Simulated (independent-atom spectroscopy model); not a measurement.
Calculated core-loss signals from Born partial cross sections, each subshell integrated from its own tabulated edge; fine structure, white lines and giant resonances are missing. Listed are K, p, d and f edges from 35 to 3200 eV; where a pair is split by more than 0.35 of the window only the lower edge is given, and overlap of windows is ignored. Conditions: 100 keV beam, collection semi-angle 20 mrad, window 100 eV.

Task: Which composition gives this spectrum?

| edge (eV) | relative intensity |
| --- | --- |
| 42 | 100.0 |
| 188 | 32.1 |
| 574 | 6.1 |

In this model the signal per atom, relative to the largest, is 1.00 for the peak at 42, 0.160 for the peak at 188.

A. Cr₃B₄
B. CrB₂
C. Cr₅B₃
D. Cr₂B

Result: B. Assignments: 42 Cr M2,3, 188 B K, 574 Cr L2,3. Intensity over signal per atom gives Cr 100.0/1.00 ≈ 100, B 32.1/0.160 ≈ 200, in the ratio 1 : 2.
